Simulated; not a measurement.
One crystal and one scan (energy against volume) at two levels, PBE (plane waves to 420 eV, PAW, scalar-relativistic) and PBEsol (plane waves to 420 eV, PAW, scalar-relativistic), each from its own relaxed cell and on its own mesh.

The crystal is CoPtO2 (space group R-3m); the cell is scaled evenly about its relaxed volume V₀.

The energy includes the smearing's −TS. CoPtO2 is run without spin polarisation and with no Hubbard U. CoPtO2 was relaxed with its symmetry unable to fall. Spin-orbit coupling is left out, though Pt is heavy. The relaxation of CoPtO2 began in P1 and ended in this group. This structure of CoPtO2 comes from the Materials Project and wasn't matched to a measured cell, so whether it has been observed is unchecked. With the shape held, the modulus is that of even scaling; a crystal free to change shape is softer. Both scans cover V/V₀ from 0.840 to 1.160.

```
quantity                                                                     run 1  run 2
---------------------------------------------------------------------------  -----  -----
Lattice constant a (Å)                                                       2.854  2.809
Lattice constant c (Å)                                                       17.90  17.71
Relaxed volume (Å³/atom)                                                     10.52  10.09
Pressure at the smallest volume (GPa)                                         64.3   73.4
Energy cost of the largest compression (meV/atom)                              285    312
Energy cost of the largest expansion (meV/atom)                                150    165
Bulk modulus at fixed cell shape B₀ (third-order Birch-Murnaghan fit) (GPa)  239.4  273.9
Pressure for 5 % compression (fit) (GPa)                                      14.0   15.9
```

Problem. Which run is which level?

Solution. Run 1 is PBE, run 2 is PBEsol. PBE gives the higher value for: lattice constant a; lattice constant c; relaxed volume. PBE gives the lower value for: pressure at the smallest volume; energy cost of the largest compression; energy cost of the largest expansion; bulk modulus at fixed cell shape B₀; pressure for 5 % compression.

(Under strain, the slope of the energy per volume gives the stress and its curvature an elastic modulus.)
